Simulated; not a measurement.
Candidates compared on computed values. The current through a thin insulator falls as exp(−2kd), with k the slowest decay constant of states in the gap.

sapphire serves as the reference. The Fermi level is put at mid-gap. Of the planes computed for each crystal, the one with the slowest decay is listed. Wanted: the thickness for 4 decades of attenuation, and how many decades a 1.0 nm film gains over the reference.

Computed with a plane-wave PAW program. plane, in the cell as filed, gap, decay constant k, slowest state: r²SCAN, complex band structure, on cells taken as filed or relaxed beforehand.

Not checked to be the ambient phase: K4OBr2 (I4/mmm, tI14); SnN2H8Cl6 (Fm-3m, cF68); K2TiF6 (P-3m1, hP9); LaBr3 (P6₃/m, hP8). Cells under pressure at the level used (negative: too large): sapphire −7 GPa. Spin–orbit coupling is left out unless named; it moves the gap of K4OBr2 (I4/mmm, tI14) by under 0.05 eV; no shift is given for SnN2H8Cl6 (Fm-3m, cF68), LaBr3 (P6₃/m, hP8).

```tsv
crystal	plane, in the cell as filed	gap on the mesh (eV)	k at mid-gap (1/Å)	planes computed	slowest state
K4OBr2 (I4/mmm, tI14)	(101)	1.40	0.231	1	at Γ
SnN2H8Cl6 (Fm-3m, cF68)	(001)	2.92	0.340	1	at Γ
sapphire (α-Al2O3), reference	(001)	6.77	0.391	3	at Γ
K2TiF6 (P-3m1, hP9)	(110)	5.42	0.571	2	at Γ
LaBr3 (P6₃/m, hP8)	(100)	3.55	0.346	1	at Γ
```

The figures follow from the printed values by these rules: decades per nm = 2k × 10 Å/ln 10 = 8.686 k; thickness = 4/(decades per nm); extra decades of a 1.0 nm film = 1.0 × (row − reference).

Q: From the table, find decades per nm, thickness and decades beyond the reference for SnN2H8Cl6 (Fm-3m, cF68).

A: 
- decades per nm: 8.686 × 0.340 = 2.953
- thickness: 4/2.953 = 1.35 nm
- decades beyond the reference: 1.0 × (2.953 − 3.396) = −0.4

Q: Put the candidates in order of decades per nm, highest first.

A: The same steps for every row:

| crystal | decades per nm | thickness (nm) | decades beyond the reference |
|---|---|---|---|
| K4OBr2 (I4/mmm, tI14) | 2.006 | 1.99 | −1.4 |
| SnN2H8Cl6 (Fm-3m, cF68) | 2.953 | 1.35 | −0.4 |
| sapphire (α-Al2O3), reference | 3.396 | 1.18 | 0.0 |
| K2TiF6 (P-3m1, hP9) | 4.960 | 0.81 | 1.6 |
| LaBr3 (P6₃/m, hP8) | 3.005 | 1.33 | −0.4 |

In order of decades per nm, highest first: K2TiF6 (P-3m1, hP9) (4.960 ± 0.30), sapphire (3.396 ± 0.20), LaBr3 (P6₃/m, hP8) (3.005 ± 0.18) ≈ SnN2H8Cl6 (Fm-3m, cF68) (2.953 ± 0.18), K4OBr2 (I4/mmm, tI14) (2.006 ± 0.12). The ± follows from allowances picked for this note (decay constant k 6 %), carried to first order and added in quadrature; ≈ joins neighbours closer than their two ± added in quadrature. On this figure 1 of 4 candidates do clearly better than the reference.

The gaps are the functional's own, as a rule smaller than measured ones, and k shrinks with them; planes not computed could decay more slowly; interface matching and symmetry filtering by the electrodes are not included. Where several phases of a formula are at hand, those over 0.1 eV/atom above the lowest were not drawn (by r²SCAN where it compared them, else by the largest value; a layered or molecular lowest phase counts only with a dispersion term); other phases could lie lower still. Crystals of Pb, Bi, Tl or Hg, those whose gap spin–orbit coupling moves by over 0.3 eV, and those of Te, I or Sb with no such test at hand were not drawn. The rows are a sample and no shortlist: familiar crystals first, some related and some not, whatever their agreement with measurement; tables with many equal figures were not kept. Limits of the draw: gap over 1 eV, no layered crystals, primitive or conventional cells alone; no unfamiliar magnets, and cubic perovskites only if shown or known to be stable. As a rule kept out of such tables: 4f compounds, open-shell compounds run without a Hubbard term, cells found unstable in the tests at hand, cells close to a higher symmetry, and runs set to a pressure or over 12 % in volume from the crystal's fullest run.
